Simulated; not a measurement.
According to plane-wave PAW PBEsol, Re in the hexagonal phase (P-6m2; Pearson symbol hP8) relaxes to a = 2.751 Å, c = 17.763 Å. Re on 2g has 12 nearest neighbours from 2.73 Å (cuboctahedral); Re on 2h has 12 nearest neighbours from 2.73 Å (anticuboctahedral); Re on 2g has 12 nearest neighbours from 2.73 Å (anticuboctahedral); Re on 1c has 12 nearest neighbours from 2.73 Å (anticuboctahedral).

Electronic character: metallic (no gap). Gap from PBEsol with spin–orbit coupling: none (metallic).

The bulk modulus is 391 GPa. The highest mode at Γ lies at 179 cm⁻¹.

The start of the workflow was typed in or built on a structure type; neither database checked (COD, Materials Project) lists it. It is not the phase usual at ambient conditions (space group No. 194). The cell was relaxed with PBEsol under the symmetry of its start; whether a distortion lowers the energy is not shown. No spin polarisation was allowed. As this level gives no gap, phonon frequencies hold no LO–TO term and depend on the k-mesh and smearing (Fermi–Dirac, 0.1 eV here). Axis ratios of metals converge slowly with the k-mesh, so a and c are less sure than the volume. Scalar-relativistic: spin–orbit coupling is off unless named, which matters more the heavier the elements.

Potentials: the earlier of the program's two PAW sets. The files were generated under PBE; for other functionals the program regenerates the frozen cores, and for LDA and PBEsol the local potential too.
